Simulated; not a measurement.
**Ag started on a Ga site in zincblende GaAs, 64 atoms, charge −1**

Level of theory: DFT, PBEsol, PAW, plane waves.

Command:

```sh
dft run in.yaml --threads 11 --pin off --max-ram 112100MiB --runs-dir r --events-out ev --progress --plain --backend cuda --devices 0, --max-vram 75GiB
```

The input less its lattice and atoms (starting moments on atoms near the defect: 1 μB in all):

```yaml
crystal:
  symmetry: { detect: false }
kpoints:
  mp_grid: { grid: [1, 1, 1], shift: [0.25, 0.25, 0.25] }
hamiltonian:
  xc: pbesol
total_charge: -1
magnetization:
  spin_polarized: true
scf:
  occupations: { method: fermi_dirac, width: 0.01 }
relax:
  f_tol: 0.03
  max_steps: 80
  escape_saddle: false
  adjacent_minimum: "off"
output:
  forces: true
  eigenvalues: true
  populations: true
  charged_corrections: { epsilon: 12.9 }
```

Start:

```xyz
64
Lattice="11.3200 0.0000 0.0000 0.0000 11.3200 0.0000 0.0000 0.0000 11.3200" Properties=species:S:1:pos:R:3 pbc="T T T"
Ga    0.0025   11.3061    0.0235
Ga   11.3120    0.0042    5.6700
Ga   11.2892    5.6906    0.0045
Ga    0.0150    5.6498    5.6533
Ga    5.6597   11.3054    0.0062
Ga    5.6744    0.0411    5.6535
Ga    5.6945    5.6543    0.0072
Ga    2.8447    2.8316    0.0206
Ga    2.8333    2.8497    5.6633
Ga    2.8171    8.4697    0.0087
Ga    2.8268    8.4937    5.6805
Ga    8.4533    2.8207    0.0170
Ga    8.4637    2.8712    5.6853
Ga    8.4718    8.5115    0.0383
Ga    8.5061    8.5055    5.7052
Ga    2.8682    0.0101    2.8357
Ga    2.8599    0.0200    8.4914
Ga    2.8035    5.6487    2.8707
Ga    2.7959    5.6782    8.4930
Ga    8.4477   11.3162    2.8516
Ga    8.5029   11.2974    8.4972
Ga    8.4841    5.6333    2.8214
Ga    8.4550    5.6747    8.5083
Ga   11.3177    2.8056    2.8387
Ga   11.3058    2.8497    8.5091
Ga    0.0113    8.4711    2.8580
Ga    0.0067    8.5090    8.4904
Ga    5.6662    2.7826    2.8648
Ga    5.6513    2.8379    8.4996
Ga    5.6568    8.5013    2.8101
Ga    5.6586    8.4997    8.4813
Ag    5.6377    5.6684    5.6433
As    1.4029    1.4239    1.4189
As    1.4311    1.4105    7.0555
As    1.4300    7.0711    1.4023
As    1.4059    7.0812    7.0716
As    7.0801    1.4353    1.4211
As    7.1004    1.3640    7.0850
As    7.1077    7.0535    1.4064
As    7.1074    7.0880    7.0804
As    4.2206    4.2363    1.4454
As    4.2494    4.2559    7.0484
As    4.2387    9.9330    1.4390
As    4.2395    9.8597    7.0604
As    9.9076    4.2287    1.3791
As    9.8741    4.2366    7.0576
As    9.9176    9.8778    1.4031
As    9.8858    9.8968    7.0850
As    4.2586    1.4368    4.2250
As    4.2311    1.4353    9.9053
As    4.2333    7.0514    4.2544
As    4.2323    7.1013    9.9040
As    9.9091    1.4398    4.2546
As    9.8993    1.3898    9.8889
As    9.8859    7.0723    4.2202
As    9.9024    7.0766    9.9151
As    1.4032    4.2429    4.2388
As    1.4047    4.2435    9.8938
As    1.4116    9.8764    4.2493
As    1.3912    9.9016    9.9073
As    7.0785    4.2338    4.2174
As    7.0835    4.2484    9.9330
As    7.0594    9.9031    4.2369
As    7.0648    9.9197    9.8874
```

Steps:

```csv
step,energy less the first (eV),largest force component (eV/Å)
start,0.000,0.690
1,-0.437,0.154
2,-0.458,0.030
3,-0.460,0.018
```

A structure on the way, about -0.46 eV from the start:

```xyz
64
Lattice="11.3200 0.0000 0.0000 0.0000 11.3200 0.0000 0.0000 0.0000 11.3200" Properties=species:S:1:pos:R:3 pbc="T T T"
Ga   11.3169   11.3195    0.0054
Ga   11.3150    0.0051    5.6791
Ga   11.3085    5.6782    0.0016
Ga   11.3179    5.6594    5.6582
Ga    5.6735   11.3155   11.3182
Ga    5.6632    0.0021    5.6594
Ga    5.6593    5.6571   11.3189
Ga    2.8308    2.8399    0.0200
Ga    2.8305    2.8367    5.7145
Ga    2.8295    8.4773   11.3165
Ga    2.8413    8.4849    5.6405
Ga    8.4792    2.8369    0.0047
Ga    8.4761    2.8518    5.6581
Ga    8.4857    8.4887    0.0010
Ga    8.4815    8.4829    5.7115
Ga    2.8404    0.0065    2.8394
Ga    2.8317   11.3155    8.4919
Ga    2.8301    5.6910    2.8334
Ga    2.8335    5.6203    8.4925
Ga    8.4801   11.3132    2.8436
Ga    8.4834   11.3186    8.4891
Ga    8.4841    5.6452    2.8322
Ga    8.4727    5.7063    8.4904
Ga    0.0067    2.8380    2.8493
Ga   11.3125    2.8334    8.4960
Ga   11.3153    8.4836    2.8417
Ga    0.0012    8.4844    8.4854
Ga    5.6784    2.8195    2.8345
Ga    5.6135    2.8192    8.5092
Ga    5.6271    8.5054    2.8196
Ga    5.6995    8.4792    8.4815
Ag    5.6436    5.6678    5.6559
As    1.4101    1.4163    1.4257
As    1.3975    1.4021    7.0838
As    1.3983    7.0741    1.4061
As    1.4290    7.0646    7.0726
As    7.0740    1.3991    1.4088
As    7.0637    1.4254    7.0824
As    7.0689    7.0774    1.4188
As    7.0853    7.0830    7.0829
As    4.2490    4.2502    1.4304
As    4.2355    4.2086    7.1010
As    4.2377    9.9238    1.3942
As    4.2507    9.8954    7.0764
As    9.9159    4.2411    1.4107
As    9.8944    4.2573    7.0844
As    9.9005    9.9017    1.4199
As    9.9121    9.9127    7.0726
As    4.2401    1.4276    4.2595
As    4.2341    1.3969    9.9340
As    4.2292    7.1038    4.1906
As    4.2455    7.0688    9.8914
As    9.9038    1.4140    4.2499
As    9.8957    1.4129    9.9084
As    9.8888    7.0756    4.2544
As    9.9080    7.0750    9.9106
As    1.4330    4.2475    4.2572
As    1.3995    4.2421    9.9256
As    1.4059    9.9174    4.2460
As    1.4113    9.8974    9.9039
As    7.0880    4.2197    4.2039
As    7.0692    4.2416    9.8939
As    7.0717    9.8886    4.2504
As    7.0717    9.9086    9.9092
```

End:

```xyz
64
Lattice="11.3200 0.0000 0.0000 0.0000 11.3200 0.0000 0.0000 0.0000 11.3200" Properties=species:S:1:pos:R:3 pbc="T T T"
Ga   11.3170    0.0016    0.0058
Ga   11.3142    0.0006    5.6808
Ga   11.3132    5.6765    0.0013
Ga   11.3175    5.6591    5.6593
Ga    5.6697   11.3185   11.3196
Ga    5.6591   11.3183    5.6590
Ga    5.6575    5.6573   11.3193
Ga    2.8272    2.8361    0.0192
Ga    2.8322    2.8333    5.7124
Ga    2.8306    8.4841   11.3191
Ga    2.8454    8.4795    5.6411
Ga    8.4811    2.8377    0.0028
Ga    8.4720    2.8461    5.6584
Ga    8.4876    8.4903   11.3176
Ga    8.4774    8.4829    5.7100
Ga    2.8348    0.0103    2.8430
Ga    2.8296   11.3124    8.4915
Ga    2.8304    5.6935    2.8320
Ga    2.8377    5.6196    8.4935
Ga    8.4817   11.3164    2.8424
Ga    8.4843   11.3181    8.4890
Ga    8.4839    5.6498    2.8310
Ga    8.4744    5.7043    8.4900
Ga    0.0070    2.8453    2.8523
Ga   11.3111    2.8316    8.4922
Ga   11.3139    8.4851    2.8402
Ga    0.0020    8.4825    8.4848
Ga    5.6782    2.8242    2.8302
Ga    5.6132    2.8173    8.5119
Ga    5.6274    8.5081    2.8165
Ga    5.7018    8.4797    8.4871
Ag    5.6468    5.6646    5.6604
As    1.4068    1.4174    1.4279
As    1.3977    1.4005    7.0824
As    1.3982    7.0761    1.4062
As    1.4313    7.0628    7.0728
As    7.0752    1.4009    1.4072
As    7.0622    1.4223    7.0830
As    7.0694    7.0804    1.4161
As    7.0851    7.0838    7.0863
As    4.2445    4.2492    1.4288
As    4.2359    4.2058    7.1007
As    4.2351    9.9287    1.3969
As    4.2511    9.8919    7.0783
As    9.9164    4.2431    1.4098
As    9.8920    4.2547    7.0823
As    9.9001    9.9030    1.4196
As    9.9109    9.9092    7.0743
As    4.2416    1.4290    4.2577
As    4.2309    1.3956    9.9337
As    4.2346    7.1008    4.1898
As    4.2450    7.0710    9.8932
As    9.9068    1.4135    4.2498
As    9.8961    1.4136    9.9074
As    9.8894    7.0768    4.2542
As    9.9101    7.0737    9.9103
As    1.4358    4.2503    4.2588
As    1.3997    4.2398    9.9233
As    1.4067    9.9138    4.2472
As    1.4100    9.8981    9.9047
As    7.0889    4.2196    4.2012
As    7.0690    4.2426    9.8931
As    7.0722    9.8896    4.2495
As    7.0720    9.9119    9.9122
```

The run converged.

Time: 8.2 s of wall time on one NVIDIA H100 with 11 processor threads, on a host shared with other runs; peak host memory 1.8 GiB.

Task: How much energy did the relaxation gain, and which atom moved most?

Result: 0.46 eV in 3 steps, from a start with small random displacements; atom 51 (As) moved 0.08 Å, the median atom 0.03 Å (drift of the whole cell removed).

The moment started at 1 μB and ended at 1.0 μB; no other spin state is shown. The one k point has no symmetry partners, which can distort the end along one axis.
